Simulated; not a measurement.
A run. Input:

Input:
```yaml
crystal:
  lattice:
    - [3.5275324382, 0.0, 0.0]
    - [0.0, 3.5275324382, 0.0]
    - [0.0, 0.0, 3.5504478895]
  atoms:
    - { symbol: Mn, position: [0.0, 0.0, 0.0], spin: 3.02 }
    - { symbol: Mn, position: [0.5, 0.5, 0.0], spin: -3.02 }
    - { symbol: Ni, position: [0.5, 0.0, 0.5], spin: 0.0 }
    - { symbol: Ni, position: [0.0, 0.5, 0.5], spin: 0.0 }
kpoints:
  mp_grid: { grid: [12, 12, 12] }
  band_path:
    path:
      - [[0.0, 0.0, 0.0], [0.0, 0.5, 0.0], [0.5, 0.5, 0.0], [0.0, 0.0, 0.0], [0.0, 0.0, 0.5], [0.0, 0.5, 0.5], [0.5, 0.5, 0.5], [0.0, 0.0, 0.5]]  # Γ-X-M-Γ-Z-R-A-Z
      - [[0.0, 0.5, 0.0], [0.0, 0.5, 0.5]]  # X-R
      - [[0.5, 0.5, 0.0], [0.5, 0.5, 0.5]]  # M-A
    npoints: 12
basis: { xc_grid: 2 }
hamiltonian:
  xc: pbesol
  pseudopotentials: { kind: paw }
magnetization: { spin_polarized: true }
scf:
  n_extra_bands: 12
  convergence: { dr2_threshold: 0.0000000001 }
  occupations: { method: gaussian, width: 0.1 }
checkpoint: { write: metal.run }
output:
  forces: true
  stress: true
  eigenvalues: true
  cutoff_correction: 700 eV
  dos:
    e_range: [-15.0, 12.0]
    de: 0.05
    nscf_kmesh: { grid: [18, 18, 18] }
    projected: { site_lists: { cell: [Mn, Ni] } }
```

Output (shortened):

```
Pseudopotential: Mn, paw, valence charge 15
Pseudopotential: Ni, paw, valence charge 18
Functional definition: PBEsol
Crystal: 4 atoms, lattice volume = 44.180 Å³
Basis set: ecut = 420 eV, 863 PW (Γ), exchange–correlation on 48×48×48 points (8 copies of the dense FFT grid, shifted against one another)
Bands: 45, of which v1, the nominal top of the filled ones, is band 33 counted from 1 (32 counted from 0)
Symmetry: 16 space group operations
Space group: P4/mmm (ITA 123), of the structure as read, at distance tolerance 3.5e-5 Å
k-points: 196 of 1728
Starting moments: Σ|m| = 6.04 μB on 2 of 4 sites
Starting magnetic order: antiferromagnet; a translation exchanges its spin sublattices: spin-degenerate at every k-point
spin-down is spin-up translated by (0.5, 0.5, 0) …
SCF iter   1: F=—  HF=-19347.966808 eV  |F-HF|=—  |Δ(HF+E_count)|=         —  Δρ=9.13e-2 (↑9.13e-2 ↓9.13e-2)  dr2=6.62e0  dr2_m=1.17e0  M=0.000 μB ∫|m|=4.613 μB  β_m=0.30  ethr=3.10e-3  ⟨swp⟩=4.8  Hψ=28136  notcnv=0  defer=170
Mixer restart at iter 1: flushing history
preconditioner: auto → Kerker (q_TF=auto, 2.917 Å⁻¹)
spin=Collinear: Kerker preconditioning applied to the charge; magnetization (m = ρ↑ − ρ↓) channel mixes plain (no charge-response kernel on spin).
SCF iter   2: F=—  HF=-19345.160863 eV  |F-HF|=—  |Δ(HF+E_count)|=    2.81e0  Δρ=2.40e-2 (↑2.40e-2 ↓2.40e-2)  dr2=8.35e-1  dr2_m=3.53e-2  M=0.000 μB ∫|m|=5.623 μB  β_m=0.31  ethr=3.10e-3  ⟨swp⟩=3.0  Hψ=15459  notcnv=0  defer=781
SCF iter   3: F=—  HF=-19346.124101 eV  |F-HF|=—  |Δ(HF+E_count)|=   9.63e-1  Δρ=2.29e-2 (↑2.29e-2 ↓2.29e-2)  dr2=1.57e-1  dr2_m=1.66e-1  M=0.000 μB ∫|m|=5.960 μB  β_m=0.56  ethr=1.27e-3  ⟨swp⟩=2.1  Hψ=10689  notcnv=0  defer=785
SCF iter   4: F=—  HF=-19347.551204 eV  |F-HF|=—  |Δ(HF+E_count)|=    1.43e0  Δρ=2.81e-2 (↑2.81e-2 ↓2.81e-2)  dr2=6.63e-1  dr2_m=8.81e-2  M=0.000 μB ∫|m|=6.160 μB  β_m=0.53  ethr=2.38e-4  ⟨swp⟩=2.2  Hψ=14503  notcnv=0  defer=805
SCF iter   5: F=—  HF=-19347.922596 eV  |F-HF|=—  |Δ(HF+E_count)|=   3.71e-1  Δρ=1.13e-2 (↑1.13e-2 ↓1.13e-2)  dr2=1.12e-1  dr2_m=1.83e-2  M=0.000 μB ∫|m|=6.169 μB  β_m=0.76  ethr=2.38e-4  ⟨swp⟩=2.0  Hψ=16068  notcnv=0  defer=805
SCF iter   6: F=—  HF=-19347.992781 eV  |F-HF|=—  |Δ(HF+E_count)|=   7.02e-2  Δρ=1.58e-3 (↑1.58e-3 ↓1.58e-3)  dr2=2.68e-3  dr2_m=2.55e-4  M=0.000 μB ∫|m|=6.123 μB  β_m=0.88  ethr=1.69e-4  ⟨swp⟩=2.3  Hψ=14040  notcnv=0  defer=759
SCF iter   7: F=—  HF=-19347.995756 eV  |F-HF|=—  |Δ(HF+E_count)|=   2.98e-3  Δρ=1.19e-3 (↑1.19e-3 ↓1.19e-3)  dr2=1.29e-3  dr2_m=2.03e-4  M=0.000 μB ∫|m|=6.113 μB  β_m=0.94  ethr=4.06e-6  ⟨swp⟩=2.3  Hψ=12239  notcnv=0  defer=759
SCF iter   8: F=—  HF=-19347.996482 eV  |F-HF|=—  |Δ(HF+E_count)|=   7.26e-4  Δρ=7.71e-4 (↑7.71e-4 ↓7.71e-4)  dr2=4.36e-4  dr2_m=8.56e-5  M=0.000 μB ∫|m|=6.105 μB  β_m=0.97  ethr=1.95e-6  ⟨swp⟩=2.2  Hψ=11379  notcnv=0  defer=759
SCF iter  16: F=-19347.996512 eV  HF=-19347.996512 eV  |F-HF|=1.82e-11  |Δ(HF+E_count)|=  1.09e-11  Δρ=1.18e-7 (↑1.18e-7 ↓1.18e-7)  dr2=2.15e-11  dr2_m=8.49e-14  M=0.000 μB ∫|m|=6.102 μB  ethr=1.00e-12  ⟨swp⟩=7.9  Hψ=36345  notcnv=0
SCF 1 converged in 16 iterations: F = -19347.996512 eV  dr2 = 2.15e-11
NSCF: frozen V_eff on 111 k-points
spin-down is spin-up translated by (0.5, 0.5, 0) …
NSCF: frozen V_eff on 550 k-points
spin-down is spin-up translated by (0.5, 0.5, 0) …
SCF converged after 16 iterations
Magnetization: 0.0000 μB (33.0000 up, 33.0000 down)
Absolute magnetization: 6.1656 μB (∫|ρ↑−ρ↓|, with the PAW one-centre terms)
Spin contamination: 3.0051 ħ² per cell (⟨S²⟩ above its minimum at these occupations)
Per-site moments (μB) at R_I (Å): [(2.8248852503626014, 1.0289161195115286), (-2.8248852503626014, 1.0289161195115286), (1.7876376241917832e-16, 1.0289161195115286), (-1.7876376241917832e-16, 1.0289161195115286)]
Free energy (F): -19347.996512 eV
Harris-Foulkes:  -19347.996512 eV  (|F-HF|=1.82e-11)
Internal energy: -19347.991331 eV  (E = F + TS)
E sigma→0 (E₀):  -19347.993921 eV
Entropy (-TS):   -0.005181 eV (-1.295 meV/atom)
Estimated correction to a cutoff of 700 eV: -0.008401 eV
Fermi energy:    19.300470 eV
--- Per-component energies (eV) ---
  E_band       = -904.314118
  E_kinetic    = 1178.131388
  E_local      = -10205.325073  (includes V_loc(G=0)·N_el)
  E_nonlocal   = 1755.259855
  E_hartree    = 4257.738328
  E_xc         = -398.103206
  E_vxc        = -513.362246  (∫ρ·V_xc dr)
  E_paw        = -5726.580373  (= ΣΔE_a)
  E_vpaw       = -1634.495272  (= ΣTr[D̂ρ^β])
  E_aug_tail   = 0.000812  (compensation charges beyond the density's cutoff)
  E_ewald      = -10209.846939
  E_core_change = 0.733878  (= ΣΔE_core)
  E_smearing   = -0.005181  (= −TS)
  E_closure    = 0.000000  (closes the sum)
  Σ components = -19347.996512   (vs F -19347.996512, Δ=0.00e0)
  [band-id]    e_kinetic+e_local+e_nonlocal+2·e_hartree+e_vxc+e_vpaw+e_augmentation_tail = -904.313881   (vs E_band -904.314118, Δ=2.37e-4)
--- Forces (eV/Å), atoms counted from 1 ---
  atom   1  Mn     0.00000000     0.00000000     0.00000000
  atom   2  Mn     0.00000000     0.00000000     0.00000000
  atom   3  Ni     0.00000000     0.00000000     0.00000000
  atom   4  Ni     0.00000000     0.00000000     0.00000000
  max |Σ_I F_I| component: 0.0 eV/Å
--- Stress (GPa, compression-positive) ---
        0.003823       0.000000       0.000000
        0.000000       0.003823       0.000000
        0.000000       0.000000       0.012829
  P = ⅓ Tr σ = 0.0068 GPa (0.068 kbar)
--- Band table (eV; the first three rows and the last of 392) ---
  k-point 0 ↑: bands = ["-84.0337", "-84.0115", "-61.6381", "-58.5347", "-44.6329", "-44.6095", "-44.5958", "-44.5958", "-44.4750", "-44.4750", "-30.5208", "-30.5208", "-30.4734", "-27.4857", "-27.4857", "-27.3807", "9.9046", "13.8149", "13.9097", "14.5628", …
  k-point 1 ↑: bands = ["-84.0337", "-84.0115", "-61.6381", "-58.5347", "-44.6329", "-44.6096", "-44.5958", "-44.5958", "-44.4750", "-44.4750", "-30.5208", "-30.5208", "-30.4741", "-27.4858", "-27.4858", "-27.3815", "9.9968", "13.8682", "13.9383", "14.5953", …
  k-point 2 ↑: bands = ["-84.0337", "-84.0115", "-61.6380", "-58.5347", "-44.6327", "-44.6098", "-44.5957", "-44.5957", "-44.4749", "-44.4749", "-30.5210", "-30.5210", "-30.4759", "-27.4859", "-27.4859", "-27.3836", "10.2701", "14.0021", "14.0216", "14.6904", …
  k-point 195 ↓: bands = ["-84.0225", "-84.0225", "-61.6364", "-58.5344", "-44.6306", "-44.6227", "-44.6227", "-44.5696", "-44.5043", "-44.4429", "-30.5321", "-30.5321", "-30.4784", "-27.4884", "-27.4884", "-27.3881", "13.8425", "13.8425", "14.1270", …
```

Cost: about 2.1 core-minutes (a rough figure) on shared cores.

Its axis ratio c/a = 1.42, taken in the two-atom chemical cell (whose a is the in-plane Mn–Mn distance), departs by over 6 % from that of the usual cell of this phase: another minimum, or an error of the functional. The cell was relaxed with PBEsol under the symmetry of its start, as lowered by the spin order; whether a distortion lowers the energy is not shown. The final state is antiferromagnetic, chosen from 5 collinear starts compared on coarse meshes (ties went to the first, and starts can fall back to one state), not a proven ground state. Point labels and valley counts follow the cell and symmetry of the run, lower than the named group.

Potentials: the later of the program's two PAW sets.

The program is a plane-wave DFT code.
